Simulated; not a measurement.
# The Be–Cd–Te system

These are results of DFT PBE, scalar-relativistic, plane waves, PAW, not measurements. Settings: cutoff 420 eV, Γ-centred meshes spaced at most about 0.3 Å⁻¹, and about 0.25 Å⁻¹ or finer for metals (2π included), Gaussian smearing. No spin polarisation.

Energies over the elements count from the elements' standard structures at the same level, with no fitted energy shifts.

These are static total energies at zero pressure. The k mesh leaves some 4 meV/atom of noise in the energy of each metallic cell. No dispersion correction is applied, so the spacing and binding between layers, chains or molecules are poorly described (Be3Te2 Cm, Be3Te4 Pmm2, Cd2Te3 P-3m1, BeTe2 Ibam, BeTe3 P-6m2 and others). These runs have no spin–orbit coupling, which can matter for Te. Kohn–Sham gaps at this level usually fall short of measured ones. The missing spin–orbit coupling can work the other way here. The reference form of Te is held partly by dispersion forces, which this level lacks.

Database cells and invented structures were relaxed alike (other known phases may be missing); the table has the lowest at each composition. The lowest database cell of Cd (-0.006) lies slightly below the reference, and the hull starts from that value.

```csv
phase,lowest structure,reached from,V (Å³/atom),ΔE_f (eV/atom),above hull (eV/atom),gap on mesh (eV)
Be3Cd,P6_3/mmc (No. 194),Ni3Sn (D0_19) type (P6_3/mmc),11.6,0.301,0.302,0.00
Be2Cd,Immm (No. 71),"CaCl2 type (Pnnm), changed on relaxing",14.0,0.443,0.445,0.00
Be4Cd3,Pm-3m (No. 221),random cell,18.2,0.990,0.992,0.00
BeCd,P2_13 (No. 198),FeSi (B20) type (P2_13),15.3,0.484,0.487,0.00
BeCd2,F-43m (No. 216),random cell,21.0,0.570,0.574,0.00
BeCd3,P6_3/mmc (No. 194),Na3As type (P6_3/mmc),19.1,0.256,0.261,0.00
Be7Te,P-3 (No. 147),a cell proposed by chemical analogy,11.6,0.063,0.154,0.00
Cd6Te,P4/mmm (No. 123),a cell proposed by chemical analogy,25.9,-0.021,0.116,0.00
Be4Te,Im-3m (No. 229),random cell,17.2,1.352,1.497,0.00
Cd4Te,I4/m (No. 87),LuAg4 type (I4/m),25.3,0.058,0.247,0.00
Be3Te,R-3c (No. 167),AlF3 type (R-3c),14.5,0.633,0.814,0.00
Cd3Te,R-3c (No. 167),anti-AlF3 type (R-3c),27.8,-0.032,0.204,0.00
Be2Te,R3m (No. 160),3R molybdenite type (R3m),16.8,0.554,0.795,0.00
Cd2Te,P-3m1 (No. 164),SnSe2 type (P-3m1),28.5,-0.129,0.183,0.00
Be3Te2,Cm (No. 8),"4-connected net, two elements spread over the vertices, changed on relaxing",24.0,0.000,0.288,0.73
BeTe,F-43m (No. 216),a cell as deposited in COD,22.7,-0.361,0.000,2.03
CdTe,F-43m (No. 216),a cell as deposited in COD,36.2,-0.464,0.000,0.59
Be3Te4,Pmm2 (No. 25),"a relaxed cell, shaken at random and relaxed again",26.6,-0.205,0.104,0.00
Cd2Te3,P-3m1 (No. 164),A-type sesquioxide type (P-3m1),29.8,-0.107,0.265,0.00
BeTe2,Ibam (No. 72),a cell proposed by chemical analogy,26.1,-0.126,0.114,0.23
CdTe2,Pnnm (No. 58),marcasite type (Pnnm),33.1,-0.183,0.126,0.00
BeTe3,P-6m2 (No. 187),HgAu3 type (P-6m2),25.4,0.186,0.366,0.00
CdTe3,Im-3m (No. 229),Sb3Au type (Im-3m),30.7,-0.127,0.105,0.00
BeTe4,R3m (No. 160),a cell proposed by chemical analogy,30.6,-0.009,0.135,0.36
CdTe4,P4/mmm (No. 123),random cell,34.0,0.050,0.235,0.00
CdTe6,R-3m (No. 166),a cell proposed by chemical analogy,31.6,-0.009,0.123,0.00
Be2Cd4Te,P-1 (No. 2),"a relaxed cell, shaken at random and relaxed again",21.8,0.185,0.320,0.00
Be3Cd2Te,R-3m (No. 166),Hf2Al3Ag type (R-3m),18.9,0.298,0.454,0.00
Be3CdTe4,Pmn2_1 (No. 31),a cell proposed by chemical analogy,25.6,-0.352,0.035,1.80
BeCd2Te3,Cmc2_1 (No. 36),a cell proposed by chemical analogy,30.9,-0.409,0.021,1.31
BeCd3Te4,Pmn2_1 (No. 31),a cell proposed by chemical analogy,32.2,-0.419,0.019,1.08
```

On the hull of the phases computed: BeTe, CdTe. The deepest is CdTe at -0.464 eV/atom.

BeCd3Te4 in this cell would release 19 meV/atom by parting into 25.0 % BeTe + 75.0 % CdTe (shares of atoms). BeCd2Te3 in this cell would release 21 meV/atom by parting into 33.3 % BeTe + 66.7 % CdTe (shares of atoms). Be3CdTe4 in this cell would release 35 meV/atom by parting into 75.0 % BeTe + 25.0 % CdTe (shares of atoms). Some types were kept out of the candidates beforehand, so the set may lack a known form.
